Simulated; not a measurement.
Space group Pnma (No. 62); a = 6.540 Å, b = 3.413 Å, c = 5.682 Å, α = β = γ = 90.00°

```json
[
 {"atom": "B", "site": "4c", "symmetry": ".m.", "x": "0.1610", "y": "0.2500", "z": "0.4015"},
 {"atom": "As", "site": "4c", "symmetry": ".m.", "x": "0.3355", "y": "0.2500", "z": "0.1084"}
]
```

Q: Describe the stacking of atomic layers parallel to (010) and the surface mesh of an ideal cut.

A: Surface mesh 5.682 Å × 6.540 Å, angle 90.0°, area 37.16 Å². The stacking repeats (up to a lateral shift) every 3.413 Å. Layers (atoms within 0.1 Å grouped), per mesh:

```
layer  height (Å)   atoms  gap to next (Å)
-----  ----------  ------  ---------------
1            0.00  As2 B2             1.71
2            1.71  As2 B2             1.71
```

Cell and atoms are relaxed ones (PBE+D3(BJ), not spin-polarised). This is a model phase: the elements were set into a structure type, and it need not exist. Worked out with spglib and pymatgen to 0.01 Å.
